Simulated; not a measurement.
Notes on ThOs$_{2}$

```
CELL_PARAMETERS angstrom
0.00000 3.89865 3.89865
3.89865 0.00000 3.89865
3.89865 3.89865 0.00000
ATOMIC_POSITIONS crystal
Os 0.62500 0.62500 0.62500
Os 0.12500 0.62500 0.62500
Os 0.62500 0.62500 0.12500
Os 0.62500 0.12500 0.62500
Th 0.00000 0.00000 0.00000
Th 0.25000 0.25000 0.25000
```

Single point with r2SCAN, no spin polarisation. Cutoff 500 eV, PAW datasets, 8×8×8 Γ-centred k mesh, fermi-dirac filling (width 0.1 eV).

- Contacts: Os–Os at 2.76 Å: least valence density 0.42 e/Å³ and ELF 0.38 there. Os–Th at 3.23 Å: least valence density 0.23 e/Å³ and ELF 0.22 there. Th–Th at 3.38 Å: least valence density 0.13 e/Å³ and ELF 0.05 there. Both are smooth PAW fields, read partly inside the augmentation spheres.
- Forces: The forces vanish by the symmetry of the sites.
- At the Fermi level: It is a metal, with about 4.4 states/eV a cell as the mean within 0.25 eV of the Fermi level, mostly Os d (68 %) and Th d (18 %).
- Charges: Bader charges in e: Th +1.66, Os -0.83. In the mean Th gives up most and Os takes most.
- Formation energy: -0.22 eV an atom against the elements' usual phases (free molecules for gases, crystals otherwise, with no correction for O₂ or N₂), so it is bound against them; other compounds may still compete. Relaxing would lower it.

Origin: a database entry at a rescaled volume.

Run time: the run behind this (6 atoms in its input) took 69 s of wall time on one thread (processor not recorded). The program was a development build.
